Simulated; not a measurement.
Ta₂SiB₂ in space group P-6m2 (No. 187; Ta on 2h, Si on 1a, B on 1b, B on 1f) at seven volumes, PBEsol (plane waves, PAW), shape and atoms relaxed at each. One row is withheld.

```json
[
 {"V (Å³/atom)": "10.708", "P (GPa)": "28.68"},
 {"V (Å³/atom)": "11.061", "P (GPa)": "?"},
 {"V (Å³/atom)": "11.414", "P (GPa)": "8.14"},
 {"V (Å³/atom)": "11.767", "P (GPa)": "0.02"},
 {"V (Å³/atom)": "12.120", "P (GPa)": "-6.93"},
 {"V (Å³/atom)": "12.473", "P (GPa)": "-12.88"},
 {"V (Å³/atom)": "12.826", "P (GPa)": "-17.95"}
]
```

### Question
Fit the shown pressures and predict the withheld one.

### Answer
Third-order Birch–Murnaghan: P = (3/2)B₀(x^(7/2) − x^(5/2))[1 + (3/4)(B′ − 4)(x − 1)] with x = (V₀/V)^(2/3). Least squares on the six rows gives V₀ = 11.768 Å³/atom, B₀ = 249.6 GPa, B′ = 4.17. At V = 11.061, x = 1.0422 and P = 17.60 GPa. The run itself gave 17.63 GPa.

The start of the workflow was typed in or built on a structure type; neither database checked (COD, Materials Project) lists it. Whether it is the stable phase at ambient conditions was not checked. The cell was relaxed with PBEsol under the symmetry of its start; whether a distortion lowers the energy is not shown. No spin polarisation was allowed. Spin–orbit coupling is left out wherever it is not named.

Potentials: the earlier of the program's two PAW sets. The files were generated under PBE; for other functionals the program regenerates the frozen cores, and for LDA and PBEsol the local potential too.
